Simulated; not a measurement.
Field gradients at the nuclei in Na2AlPCO7

The cell is a Materials Project structure (computed, not necessarily an observed phase), taken as it stands.

```
Na Al P C O
1.0
     5.17167    0.00000    0.00000
     0.00000    6.40359    0.00000
    -0.27590    0.00000    8.88270
Na Al P C O
4 2 2 2 14
Direct
  0.23692 0.50470 0.77226
  0.23692 0.99530 0.77226
  0.76308 0.49529 0.22774
  0.76308 0.00470 0.22774
  0.78261 0.25000 0.65004
  0.21739 0.75000 0.34996
  0.72078 0.75000 0.56956
  0.27922 0.25000 0.43044
  0.72790 0.25000 0.91662
  0.27210 0.75000 0.08338
  0.30835 0.75000 0.94499
  0.95490 0.25000 0.85443
  0.53818 0.25000 0.81218
  0.78460 0.94641 0.66406
  0.78460 0.55359 0.66406
  0.12053 0.25000 0.57669
  0.42511 0.75000 0.52477
  0.57489 0.25000 0.47523
  0.87947 0.75000 0.42331
  0.21540 0.44640 0.33594
  0.21540 0.05359 0.33594
  0.46182 0.75000 0.18782
  0.04510 0.75000 0.14557
  0.69165 0.25000 0.05501
```

Sites (sets of like atoms) are named by element and the number of their first atom in this list.

The numbers come from a DFT calculation (r2SCAN, plane waves and PAW, scalar-relativistic, 500 eV cutoff, Γ-centred 4×3×3 k-points, Fermi–Dirac smearing 0.02 eV).

Conventions: |V_zz| ≥ |V_yy| ≥ |V_xx|, η = (V_xx − V_yy)/V_zz, C_Q = eQV_zz/h. Directions are in the Cartesian axes of the cell vectors above, for the atom listed; none is given where the gradient is under 0.02 or η is above 0.95.

```json
{"site": "Na", "first atom": "1", "first shell": "5 O at 2.22–2.52 Å; also 1 O at 2.90 Å", "V_zz (10²¹ V/m²)": "1.08", "η": "0.74", "direction of V_zz (x, y, z)": "-0.44 -0.50 0.74"}
{"site": "Al", "first atom": "5", "first shell": "6 O at 1.86–2.00 Å", "V_zz (10²¹ V/m²)": "0.77", "η": "0.22", "direction of V_zz (x, y, z)": "0.00 1.00 0.00"}
{"site": "P", "first atom": "7", "first shell": "4 O at 1.54–1.57 Å", "V_zz (10²¹ V/m²)": "-1.92", "η": "0.07", "direction of V_zz (x, y, z)": "0.00 1.00 0.00"}
{"site": "C", "first atom": "9", "first shell": "3 O at 1.25–1.33 Å", "V_zz (10²¹ V/m²)": "2.92", "η": "0.37", "direction of V_zz (x, y, z)": "0.00 1.00 0.00"}
{"site": "O11", "first atom": "11", "first shell": "1 C at 1.25 Å, 2 Na at 2.22 Å", "V_zz (10²¹ V/m²)": "-13.23", "η": "0.79", "direction of V_zz (x, y, z)": "0.99 0.00 0.16"}
{"site": "O12", "first atom": "12", "first shell": "1 C at 1.31 Å, 1 Al at 2.00 Å, angle 90°; also 2 Na at 2.32 Å", "V_zz (10²¹ V/m²)": "12.16", "η": "0.43", "direction of V_zz (x, y, z)": "0.84 0.00 -0.54"}
{"site": "O13", "first atom": "13", "first shell": "1 C at 1.33 Å, 1 Al at 1.95 Å, angle 92°; also 2 Na at 2.28 Å", "V_zz (10²¹ V/m²)": "12.74", "η": "0.30", "direction of V_zz (x, y, z)": "0.60 0.00 0.80"}
{"site": "O14", "first atom": "14", "first shell": "1 P at 1.54 Å, 1 Al at 1.95 Å, angle 141°; also 2 Na at 2.52–3.04 Å", "V_zz (10²¹ V/m²)": "10.47", "η": "0.13", "direction of V_zz (x, y, z)": "0.17 0.89 0.42"}
{"site": "O16", "first atom": "16", "first shell": "1 P at 1.56 Å, 1 Al at 1.88 Å, angle 144°; also 2 Na at 2.45 Å", "V_zz (10²¹ V/m²)": "10.46", "η": "0.25", "direction of V_zz (x, y, z)": "-0.68 0.00 0.73"}
{"site": "O17", "first atom": "17", "first shell": "1 P at 1.57 Å, 1 Al at 1.86 Å, angle 138°; also 2 Na at 2.90 Å", "V_zz (10²¹ V/m²)": "10.47", "η": "0.44", "direction of V_zz (x, y, z)": "0.93 0.00 0.36"}
```

At O12 and O13 V_zz points along the shorter of its two bonds, to C (within 9°) in each case. At O14 and O17 V_zz points along the shorter of its two bonds, to P (within 9°) in each case. At C V_zz stands upright on the plane through its three neighbours (within 1°).

At this cell the principal stresses reach 5 GPa in size with r2SCAN, which can matter for small gradients. The largest force is 0.8 eV/Å, so the atoms aren't at the calculated equilibrium and relaxing them would move these values. With these PAW files V_zz is typically within 2 to 3 % of all-electron values, but misses above 10 % occur on Al.

The run behind this (24 atoms in its input) took 82 s (wall time) on one thread of Intel Xeon Platinum 8488C (Sapphire Rapids). Command: `dft run input.yaml --threads 1 --pin off --max-ram 2560MiB --backend cpu --events-out ev --progress --plain --runs-dir out`. The host was shared with other jobs. The program was a development build.
